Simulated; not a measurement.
Monolayer CrSnS3 (CrSiTe3-type, P-31m in the vacuum cell, 10 atoms) under equal strain ε along x and y, atoms relaxed, the unnamed program at the PBE level (PAW). Strained cells keep size and symmetry, so buckling is not allowed; words on stability below refer to the unstrained layer.

```
ε (%)  tension xx (N/m)
-----  ----------------
-4                -4.28
-2                -2.00
0                  0.00
2                     ?
4                  3.10
```

**Question.** Fit the shown tensions and predict the withheld one.

**Answer.** A parabola gives σ = 0.00 + 92.3ε + (-367)ε² N/m, whose slope estimates C11 + C12. At ε = 0.02 that is 1.70 N/m. The run itself gave 1.71 N/m.

The layer was typed in or built on a layer type; whether it exists free-standing was not checked. The PBE relaxation kept the symmetry of its start; whether a distortion lowers the energy is not shown. The final state is ferromagnetic, chosen from 4 collinear starts compared on coarse meshes (ties went to the first, and starts can fall back to one state), not a proven ground state. No Hubbard U is applied. Spin–orbit coupling is left out wherever it is not named.

Potentials: the later of the program's two PAW sets.
